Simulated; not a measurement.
Input file for the unnamed code:

Unnamed-code input:
```yaml
crystal:
  lattice:
    - [0.0, 3.9041567737, 3.9041567737]
    - [3.9041567737, 0.0, 3.9041567737]
    - [3.9041567737, 3.9041567737, 0.0]
  atoms:
    - { symbol: Y, position: [0.75, 0.75, 0.75] }
    - { symbol: Y, position: [0.5, 0.5, 0.5] }
    - { symbol: Al, position: [0.125, 0.625, 0.125] }
    - { symbol: Al, position: [0.125, 0.125, 0.125] }
    - { symbol: Al, position: [0.625, 0.125, 0.125] }
    - { symbol: Al, position: [0.125, 0.125, 0.625] }
kpoints:
  mp_grid: { grid: [9, 9, 9] }
basis: { xc_grid: 2 }
hamiltonian:
  xc: pbesol
  pseudopotentials: { kind: paw }
scf:
  occupations: { method: gaussian, width: 0.1 }
relax:
  f_tol: 0.002
  max_steps: 60
  cell: { stress_tol: 0.015 }
output: { eigenvalues: true }
```

Output (shortened):

```
Relaxation: its limit of steps is 60 (relax.max_steps)
Pseudopotentials: kind: paw
Pseudopotential: Y, paw, valence charge 11
Pseudopotential: Al, paw, valence charge 3
Functional definition: PBEsol
Crystal: 6 atoms, lattice volume = 119.018 Å³
Basis set: ecut = 420 eV, 2277 PW (Γ), exchange–correlation on 80×80×80 points (8 copies of the dense FFT grid, shifted against one another)
Bands: 23, of which v1, the nominal top of the filled ones, is band 17 counted from 1 (16 counted from 0)
Symmetry: 48 space group operations
Space group: Fd-3m (ITA 227), of the structure as read, at distance tolerance 4.9e-5 Å
k-points: 35 of 729
PAW frozen core: Y, regenerated for the run's functional, and the local potential with it
PAW frozen core: Al, regenerated for the run's functional, and the local potential with it
Initial wavefunctions: pseudopotential atomic-orbital guess
Eigensolver: davidson
Functional: x = pbesol(κ = 0.804, μ = 0.12345679012345678), c = pbesol(β = 0.046)
SCF iter   1: F=—  HF=-9691.651430 eV  |F-HF|=—  |Δ(HF+E_count)|=         —  Δρ=2.45e-3  dr2=8.21e-3  ethr=1.77e-3  ⟨swp⟩=6.2  Hψ=4139  notcnv=0
all-band conjugate gradients solve this SCF's bands
preconditioner: auto → Kerker (q_TF=auto, 2.214 Å⁻¹)
SCF iter   2: F=—  HF=-9691.650912 eV  |F-HF|=—  |Δ(HF+E_count)|=   5.17e-4  Δρ=1.43e-3  dr2=2.50e-3  ethr=2.41e-5  ⟨swp⟩=1.3  Hψ=1103  notcnv=0
SCF iter   3: F=—  HF=-9691.650720 eV  |F-HF|=—  |Δ(HF+E_count)|=   1.93e-4  Δρ=2.06e-4  dr2=7.25e-5  ethr=7.35e-6  ⟨swp⟩=2.2  Hψ=988  notcnv=0
SCF iter   4: F=—  HF=-9691.650739 eV  |F-HF|=—  |Δ(HF+E_count)|=   1.90e-5  Δρ=4.23e-5  dr2=1.01e-6  ethr=2.13e-7  ⟨swp⟩=2.2  Hψ=958  notcnv=0
iter 5 did not close the SCF: its close was put off for the readings that it lacked (scf_convergence_deferred on its scf_iter line)
SCF iter   5: F=-9691.650739 eV  HF=-9691.650739 eV  |F-HF|=1.74e-9  |Δ(HF+E_count)|=   4.54e-8  Δρ=4.36e-6  dr2=1.91e-8  ethr=2.96e-9  ⟨swp⟩=2.8  Hψ=1348  notcnv=0
SCF iter   6: F=-9691.650739 eV  HF=-9691.650739 eV  |F-HF|=3.73e-10  |Δ(HF+E_count)|=   2.10e-9  Δρ=7.49e-7  dr2=8.10e-10  ethr=5.62e-11  ⟨swp⟩=5.6  Hψ=2909  notcnv=0
SCF 1 converged in 6 iterations: F = -9691.650739 eV  dr2 = 8.10e-10
relax step   1: F+E_penalty+E_count = -9691.65073860 eV  Δ(F+E_penalty+E_count) = +0.000e0 eV  max|allowed force component| = 2.891e-18 eV/Å  Δτ_max = 0.0000 Å  P = -0.015 GPa  Ω = 119.018 Å³  (6 SCF iters, dr2 threshold 1.00e-7 eV, accepted)
Crystal: 6 atoms, lattice volume = 119.018 Å³
Initial density: handed on by an earlier stage of this run
Initial wavefunctions: pseudopotential atomic-orbital guess (no wavefunctions were taken with the density)
iter 1 solved again at ethr=6.04e-8 eV; its pass at ethr=3.10e-3 eV (dr2=2.05e-5 eV) is discarded
SCF iter   1: F=—  HF=-9691.650713 eV  |F-HF|=—  |Δ(HF+E_count)|=         —  Δρ=7.37e-7  dr2=5.05e-10  ethr=6.04e-8  ⟨swp⟩=3.0  Hψ=6103  notcnv=0
preconditioner: auto → Kerker (q_TF=auto, 2.214 Å⁻¹)
SCF iter   2: F=—  HF=-9691.650739 eV  |F-HF|=—  |Δ(HF+E_count)|=   2.60e-5  Δρ=5.71e-7  dr2=6.27e-10  ethr=1.49e-12  ⟨swp⟩=3.1  Hψ=1801  notcnv=0
SCF iter   3: F=—  HF=-9691.650739 eV  |F-HF|=—  |Δ(HF+E_count)|=  8.73e-11  Δρ=3.40e-7  dr2=1.98e-10  ethr=1.49e-12  ⟨swp⟩=1.4  Hψ=887  notcnv=0
SCF iter   4: F=—  HF=-9691.650739 eV  |F-HF|=—  |Δ(HF+E_count)|=  2.73e-11  Δρ=1.04e-7  dr2=2.53e-11  ethr=1.00e-12  ⟨swp⟩=2.4  Hψ=1182  notcnv=0
SCF iter   5: F=—  HF=-9691.650739 eV  |F-HF|=—  |Δ(HF+E_count)|=  3.64e-12  Δρ=5.07e-8  dr2=6.42e-12  ethr=1.00e-12  ⟨swp⟩=1.0  Hψ=805  notcnv=0
SCF iter   6: F=-9691.650739 eV  HF=-9691.650739 eV  |F-HF|=0.00e0  |Δ(HF+E_count)|=    0.00e0  Δρ=2.67e-8  dr2=1.75e-12  ethr=1.00e-12  ⟨swp⟩=4.3  Hψ=2638  notcnv=0
SCF 2 converged in 6 iterations: F = -9691.650739 eV  dr2 = 1.75e-12
relax step   2: F+E_penalty+E_count = -9691.65073860 eV  Δ(F+E_penalty+E_count) = -2.638e-10 eV  max|allowed force component| = 3.277e-18 eV/Å  Δτ_max = 0.0000 Å  P = -0.015 GPa  Ω = 119.018 Å³  stress off target by 1.46e-2 GPa  SCF on the basis re-selected at this cell (its energy is not comparable with the rows above)  (6 SCF iters)
basis re-selected at this cell: Δ(F+E_penalty+E_count) = -2.638e-10 eV, ΔP =  0.000 GPa vs the last step
the relaxation is at rest under the 48 symmetry operations that the run kept from its start: a minimum is not shown …
SCF converged after 6 iterations
Stability not checked (too_few_readings)
Free energy (F): -9691.650739 eV
Harris-Foulkes:  -9691.650739 eV  (|F-HF|=0.00e0)
Internal energy: -9691.633029 eV  (E = F + TS)
E sigma→0 (E₀):  -9691.641884 eV
Entropy (-TS):   -0.017710 eV (-2.952 meV/atom)
Fermi energy:    9.390729 eV
--- Per-component energies (eV) ---
  E_band       = -173.251837
  E_kinetic    = 705.933492
  E_local      = -1325.980506  (includes V_loc(G=0)·N_el)
  E_nonlocal   = 144.906667
  E_hartree    = 471.085163
  E_xc         = -503.237642
  E_vxc        = -515.936022  (∫ρ·V_xc dr)
  E_paw        = -7366.520756  (= ΣΔE_a)
  E_vpaw       = -124.345744  (= ΣTr[D̂ρ^β])
  E_aug_tail   = -0.000005  (compensation charges beyond the density's cutoff)
  E_ewald      = -1818.193543
  E_core_change = 0.374102  (= ΣΔE_core)
  E_smearing   = -0.017710  (= −TS)
  E_closure    = 0.000000  (closes the sum)
  Σ components = -9691.650739   (vs F -9691.650739, Δ=0.00e0)
  [band-id]    e_kinetic+e_local+e_nonlocal+2·e_hartree+e_vxc+e_vpaw+e_augmentation_tail = -173.251792   (vs E_band -173.251837, Δ=4.53e-5)
--- Forces (eV/Å), atoms counted from 1 ---
  atom   1  Y      0.00000000     0.00000000     0.00000000
  atom   2  Y      0.00000000     0.00000000     0.00000000
  atom   3  Al     0.00000000     0.00000000     0.00000000
  atom   4  Al     0.00000000     0.00000000     0.00000000
  atom   5  Al     0.00000000     0.00000000     0.00000000
  atom   6  Al     0.00000000     0.00000000     0.00000000
  max |Σ_I F_I| component: 4.63e-18 eV/Å
--- Stress (GPa, compression-positive) ---
       -0.014586       0.000000       0.000000
        0.000000      -0.014586       0.000000
        0.000000       0.000000      -0.014586
  P = ⅓ Tr σ = -0.0146 GPa (-0.146 kbar)
  The stress holds the Pulay correction. Without it, at fixed plane waves, as pw.x and ABINIT print it: P = -0.0501 GPa
  The stress includes an estimate of the error left by incomplete SCF convergence (largest component  0.0000 GPa; it does not cover the PAW one-centre terms).
--- Band table (eV; the first three rows and the last of 35) ---
  k-point 0: bands = ["-32.6959", "-32.6029", "-12.8831", "-12.8831", "-12.8831", "-12.6164", "-12.6164", "-12.6164", "0.2191", "5.6970", "6.7626", "6.7626", "6.7626", "7.0655", "7.0655", "7.0655", "7.3916", "7.3916", "10.0633", "12.0294", "12.0294", "12.0294", "13.4140"]
  k-point 1: bands = ["-32.6938", "-32.6050", "-12.8877", "-12.8877", "-12.8842", "-12.6171", "-12.6119", "-12.6119", "0.3133", "5.1951", "6.4368", "6.4368", "6.5448", "7.1903", "7.1903", "7.6599", "7.7446", "7.7446", "10.4254", "11.7477", "12.0242", "12.0242", "13.2422"]
  k-point 2: bands = ["-32.6880", "-32.6108", "-12.8987", "-12.8987", "-12.8878", "-12.6182", "-12.6009", "-12.6009", "0.5855", "4.3368", "6.0608", "6.0608", "6.2611", "7.3620", "7.3620", "8.3574", "8.3574", "8.6460", "10.8386", "11.4007", "12.0546", "12.0546", "12.5855"]
  k-point 34: bands = ["-32.6556", "-32.6433", "-12.9607", "-12.9511", "-12.7800", "-12.7294", "-12.5522", "-12.5453", "2.0569", "2.5169", "4.6703", "5.0686", "7.5762", "7.6058", "8.0310", "8.5300", "9.5152", "10.1320", "10.5126", "10.6304", "11.5708", "11.9781", "12.4809"]
  band table: 23 of 23 bands, residual norms ≤ 1.0e-3 eV
--- Relaxed structure (1 steps of the walk, 1 accepted, 1 SCFs on fresh bases) ---
  F+E_penalty+E_count = -9691.65073860 eV   max|allowed force component| = 3.277e-18 eV/Å   (the final SCF, on the basis selected at the relaxed cell)
to start a new deck from the relaxed geometry:
  cell:  # Å, volume = 119.0178 Å³
    - [0.0, 3.9041567737, 3.9041567737]
    - [3.9041567737, 0.0, 3.9041567737]
    - [3.9041567737, 3.9041567737, 0.0]
  atoms:
    - { symbol: Y, position: [0.75, 0.75, 0.75] }
    - { symbol: Y, position: [0.5, 0.5, 0.5] }
    - { symbol: Al, position: [0.125, 0.625, 0.125] }
    - { symbol: Al, position: [0.125, 0.125, 0.125] }
    - { symbol: Al, position: [0.625, 0.125, 0.125] }
    - { symbol: Al, position: [0.125, 0.125, 0.625] }
```

Cost: very roughly 11 core-seconds on shared cores.

The workflow started from a Materials Project entry (that database holds measured and hypothetical structures alike); the Crystallography Open Database copy checked does not list it. Its standing as an ambient phase is unchecked. The PBEsol relaxation kept the symmetry of its start; its stability against distortions is not shown here. No spin polarisation was allowed. Scalar-relativistic: spin–orbit coupling is off unless named, which matters more the heavier the elements.

Potentials: the later of the program's two PAW sets.

The unnamed code is a plane-wave DFT program.
